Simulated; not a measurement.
Pd:
```
CELL_PARAMETERS angstrom
      2.66540     0.00000     0.00000
     -1.33270     2.30830     0.00000
      0.00000     0.00000    31.00000
ATOMIC_POSITIONS crystal
  Pd 0.33333 0.66667 0.46246
  Pd 0.66667 0.33333 0.53754
```
The run is spin-polarised and ferromagnetic, with equal, parallel moments on both atoms.
Free-standing layer in the xy plane with vacuum along z and no interaction between images.

Relaxed with r²SCAN+D4. Special points in fractions of this cell's reciprocal vectors: Γ (0.000, 0.000, 0.000); M (0.500, 0.000, 0.000); K (0.333, 0.333, 0.000).

Q: List the band energies nearest the Fermi level at these points for plane-wave PAW r²SCAN+D4.

A: In eV from the Fermi level; about four levels below and three above (degenerate sets whole), none deeper than 8.9 eV; … stands for higher levels left out; points with the same levels are listed once.

| k | below | above |
|---|---|---|
| Γ ↑ | -0.91 -0.91 -0.81 -0.29 -0.29 | 1.48 … |
| M ↑ | -1.85 -1.30 -0.74 -0.55 | 0.28 0.36 3.03 |
| K ↑ | -2.62 -1.44 -0.66 -0.66 | … |
| Γ ↓ | -0.75 -0.75 -0.66 -0.10 -0.10 | 1.49 … |
| M ↓ | -1.69 -1.00 -0.39 -0.38 | 0.63 0.72 3.05 |
| K ↓ | -2.37 -1.29 -0.28 -0.28 | … |

Space group P-3m1 (close-packed bilayer: two triangular layers, one above the hollows of the other). The layer was typed in or built on a layer type; whether it exists free-standing was not checked. The r²SCAN+D4 relaxation kept the symmetry of its start; its stability against distortions is not shown here. Spin order of the final state: ferromagnetic, not a proven ground state. Other orbital occupations within this spin state were not tried. The pairwise dispersion correction was not fitted to metals. Scalar-relativistic: spin–orbit coupling is off unless named, which matters more the heavier the elements.

Potentials: the later of the program's two PAW sets.
